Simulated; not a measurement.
Question: InSb (wurtzite, P6_3mc) is relaxed with PBE (plane waves, PAW). What lattice parameters of the conventional cell result?

Answer: a = 4.680 Å, c = 7.700 Å.

Question: Give the free coordinates with the occupied sites.

Answer: In one choice of origin and axes:

| atom | site | symmetry | x | y | z |
|---|---|---|---|---|---|
| In | 2b | 3m. | 0.6667 | 0.3333 | 0.4879 |
| Sb | 2b | 3m. | 0.3333 | 0.6667 | 0.3621 |

Question: Is it a metal or does it have a gap at this level?

Answer: No gap at this level.

The first step of the workflow began from a Materials Project structure, measured or hypothetical; the Crystallography Open Database copy checked does not list it. It is not the phase usual at ambient conditions (space group No. 216). Symmetry was held in the PBE relaxation; its stability against distortions is not shown here. Scalar-relativistic: spin–orbit coupling is off unless named, which matters more the heavier the elements.

Potentials: the later of the program's two PAW sets.
